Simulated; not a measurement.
**Which starts lead to the lowest B6N cell?**

The calculation used an electronic-structure code, DFT PBE, scalar-relativistic, plane waves, PAW. The screen uses 420 eV, coarse Γ-centred meshes (up to 0.6 Å⁻¹ on the start cell), Gaussian smearing of 0.2 eV, tolerances of 0.08 eV/Å and 0.8 GPa and 16 steps at most, with the symmetry of each start kept. No spin polarisation. Energies are free energies per atom, good to about 0.1 eV/atom between metallic cells, end volumes are rough, and groups of ends are read at 0.1 Å.

The candidates are structure types from databases with the species swapped, cells proposed by chemical analogy and random cells on Wyckoff sites, with guessed sizes.

| # | made from | sites | V start (Å³/atom) |
| --- | --- | --- | --- |
| 1 | random sites (I-42m) | B 8i, 4e; N 2a | 8.8 |
| 2 | random sites (R3m) | B 18c; N 3a | 9.8 |
| 3 | random sites (C2/m) | B 4f, 4i, 4g; N 2d | 8.6 |
| 4 | proposed by analogy (Pm-3m) | B 6f; N 1a | 8.2 |
| 5 | random sites (R-3m) | B 18g; N 3b | 7.9 |
| 6 | random sites (P-6m2) | B 3j, 3k; N 1a | 9.2 |
| 7 | random sites (Im-3m) | B 12d; N 2a | 9.7 |
| 8 | random sites (P-1) | B 2i, 2i, 1d, 1a; N 1c | 8.0 |
| 9 | random sites (C2/m) | B 4e, 8j; N 2a | 8.7 |
| 10 | random sites (Fmmm) | B 8d, 16m; N 4b | 9.5 |
| 11 | Ti6O cell (P-31m) | B 6k; N 1a | 9.1 |
| 12 | MoCl6 cell (P-31m) | B 6k; N 1b | 7.9 |
| 13 | GdB6 cell (Pm-3m) | B 6f; N 1a | 7.6 |
| 14 | WCl6 cell (R-3) | B 18f; N 3a | 7.6 |
| 15 | random sites (P-6m2) | B 3k, 1e, 1f, 1c; N 1b | 9.4 |
| 16 | random sites (Cmmm) | B 8m, 4e; N 2b | 8.7 |
| 17 | proposed by analogy (P6/m) | B 6j; N 1a | 7.7 |
| 18 | random sites (Immm) | B 8m, 2a, 2b; N 2c | 9.7 |
| 19 | random sites (P6mm) | B 3c, 3c; N 1a | 9.7 |
| 20 | proposed by analogy (R-3m) | B 18h, 18h; N 6c | 7.7 |
| 21 | random sites (P4/mmm) | B 4k, 1a, 1b; N 1c | 9.7 |
| 22 | random sites (Fm-3m) | B 24e; N 4a | 8.5 |
| 23 | random sites (P6/mmm) | B 6m; N 1b | 8.5 |
| 24 | random sites (I4/mmm) | B 8g, 4e; N 2a | 9.9 |
| 25 | random sites (I4/mmm) | B 8g, 4c; N 2a | 8.3 |
| 26 | proposed by analogy (R-3m) | B 18h, 18h; N 6c | 7.7 |
| 27 | random sites (I-4m2) | B 8g, 4e; N 2d | 8.8 |
| 28 | SmC6 cell (P6/mmm) | B 6k; N 1a | 6.5 |
| 29 | random sites (P-6m2) | B 2i, 3j, 1a; N 1b | 8.4 |
| 30 | ReF6 cell (I4/mmm) | B 4e, 8i; N 2a | 10.8 |
| 31 | random sites (P-1) | B 2i, 2i, 2i; N 1g | 9.4 |
| 32 | random sites (P4/mmm) | B 4i, 1c, 1a; N 1b | 8.5 |
| 33 | Zn6Mo cell (Fm-3m) | B 24d; N 4a | 8.5 |
| 34 | RhF6 cell (Im-3m) | B 12e; N 2a | 10.8 |
| 35 | random sites (P6/mmm) | B 2e, 4h; N 1a | 8.7 |

Q: What does the screen give?

A: The lowest end has space group R-3m (No. 166) and 7.5 Å³/atom; candidates 20 and 26 both fall into it. The lowest start before relaxing, candidate 20, is one of them.

| # | E start (eV/atom) | E end (eV/atom) | end group | V end (Å³/atom) | finished | same end as |
| --- | --- | --- | --- | --- | --- | --- |
| 20 | 0.03 | 0.00 | R-3m | 7.5 | yes | - |
| 26 | 0.38 | 0.00 | R-3m | 7.4 | yes | 20 |
| 35 | 2.46 | 0.58 | P6/mmm | 7.2 | yes | - |
| 8 | 2.83 | 0.68 | P-1 | 10.0 | stopped early | - |
| 31 | 2.79 | 0.80 | P-1 | 8.3 | stopped early | - |
| 18 | 3.23 | 1.04 | Immm | 9.8 | stopped early | - |
| 9 | 2.77 | 1.07 | Cmmm | 9.2 | yes | - |
| 15 | 1.59 | 1.08 | P-6m2 | 7.7 | yes | - |
| 1 | 2.95 | 1.08 | I-42m | 7.9 | stopped early | - |
| 3 | 2.03 | 1.11 | C2/m | 8.5 | stopped early | - |
| 22 | 2.05 | 1.14 | Fm-3m | 7.4 | yes | - |
| 14 | 2.76 | 1.24 | R-3m | 7.6 | yes | - |
| 17 | 1.59 | 1.38 | P6/m | 11.2 | yes | - |
| 24 | 3.36 | 1.39 | I4/mmm | 7.9 | yes | - |
| 10 | 4.23 | 1.40 | Fmmm | 7.0 | stopped early | - |
| 16 | 2.00 | 1.41 | Cmmm | 9.8 | stopped early | - |
| 19 | 2.29 | 1.47 | P6mm | 9.0 | yes | - |
| 6 | 2.71 | 1.48 | P-6m2 | 10.0 | stopped early | - |
| 5 | 4.90 | 1.51 | R-3m | 7.7 | stopped early | - |
| 2 | 3.89 | 1.52 | R-3m | 7.9 | stopped early | 5 |
| 11 | 2.38 | 1.59 | P-31m | 6.3 | yes | - |
| 12 | 2.56 | 1.64 | P-31m | 6.3 | yes | - |
| 32 | 2.50 | 1.65 | P4/mmm | 7.1 | stopped early | - |
| 4 | 1.93 | 1.67 | Pm-3m | 10.1 | yes | - |
| 13 | 2.22 | 1.67 | Pm-3m | 10.1 | yes | 4 |
| 28 | 7.14 | 1.68 | P6/mmm | 9.3 | yes | - |
| 21 | 2.51 | 1.68 | P4/mmm | 8.3 | yes | - |
| 29 | 2.82 | 1.70 | P-6m2 | 7.6 | yes | - |
| 25 | 2.12 | 1.77 | I4/mmm | 9.3 | yes | - |
| 23 | 5.22 | 1.83 | P6/mmm | 12.1 | yes | - |
| 27 | 2.32 | 1.86 | I-4m2 | 7.5 | yes | - |
| 33 | 2.26 | 2.04 | Fm-3m | 6.7 | yes | - |
| 7 | 2.16 | 2.11 | Im-3m | 8.7 | yes | - |
| 30 | 3.05 | 2.21 | I4/mmm | 9.8 | yes | - |
| 34 | 3.04 | 2.46 | Im-3m | 8.4 | yes | - |

Energies count from the lowest end; groups are read at 0.1 Å. Cells stopped early, at the step cap or the time limit, are upper bounds. Ends are matched loosely, so a merged end can be a slightly distorted copy, and ends listed apart can be strained forms of one structure.

The runs shown took about 32 CPU minutes on Intel(R) Xeon(R) Processor @ 2.50GHz (Skylake/Cascade Lake), a shared host. Some types were kept out of the candidates beforehand, so the set may lack a known form.
